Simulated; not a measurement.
## Al2Co and its competing phases

Method: DFT PBE, scalar-relativistic, plane waves, PAW. All cells share a 420 eV cutoff and Γ-centred k meshes spaced at most about 0.3 Å⁻¹ (about 0.25 or finer for metals, 2π included).

The zero of energy is the elements' standard structures at the same level; no fitted shifts are applied.

Temperature and zero-point effects are left out.

The competitors are the elements and 6 reference phases of this chemical system (from databases or known types: Al3Co, Al5Co2, Al9Co2, AlCo, AlCo3, AlCo4), relaxed at the same level; some compounds that the Crystallography Open Database lists (Al13Co4) aren't among them, so the margin is a lower bound.

The candidate was reached from: ErGa2 type (P6/mmm).

```cif
data_structure
_symmetry_space_group_name_H-M 'P6/mmm'
_symmetry_Int_Tables_number 191
_cell_length_a 4.1922
_cell_length_b 4.1922
_cell_length_c 2.6208
_cell_angle_alpha 90.000
_cell_angle_beta 90.000
_cell_angle_gamma 120.000
_cell_volume 39.89
loop_
_atom_site_label
_atom_site_type_symbol
_atom_site_symmetry_multiplicity
_atom_site_Wyckoff_symbol
_atom_site_fract_x
_atom_site_fract_y
_atom_site_fract_z
_atom_site_occupancy
Al1 Al 2 d 0.33333 0.66667 0.50000 1
Co1 Co 1 a 0.00000 0.00000 0.00000 1
```

The lowest competing mixture at this composition:

```csv
phase,space group,source,share of atoms,ΔE_f (eV/atom)
AlCo,Pm-3m (No. 221),Materials Project,0.2222,-0.592
Al5Co2,P6_3/mmc (No. 194),Materials Project,0.7778,-0.452
```

Problem. What are the hull's energy here, the candidate's formation energy and its margin?

Solution. The hull lies at -0.483 eV/atom, the weighted sum of the last column. The candidate has -0.018 eV/atom, which is at least 0.46 eV/atom above it. The candidate matches no cell in the subsets of the Crystallography Open Database and the Materials Project at hand. The margin is far too high for a likely synthesis.
